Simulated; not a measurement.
KF (rock salt), relaxed and computed with several functionals (plane waves, PAW).

| functional | a (Å) | gap (eV) | B₀ by P(V) fit (GPa) |
|---|---|---|---|
| r²SCAN | 5.319 | 6.91 | 35.3 |
| PBE | (withheld) | (withheld) | (withheld) |
| HSE06 | 5.370 | 8.10 | 31.6 |
| LDA | 5.162 | 6.36 | 43.7 |

Task: Complete the blanks.

Result: 
- PBE, a (Å): 5.421
- PBE, gap (eV): 5.96
- PBE, B₀ by P(V) fit (GPa): 29.0

All cells were relaxed under the symmetry of their starts (and spin orders); stability against distortions was not tested throughout.

Potentials: the earlier of the program's two PAW sets. The files were generated under PBE; for other functionals the program regenerates the frozen cores, and for LDA and PBEsol the local potential too.

The program is a plane-wave DFT code.
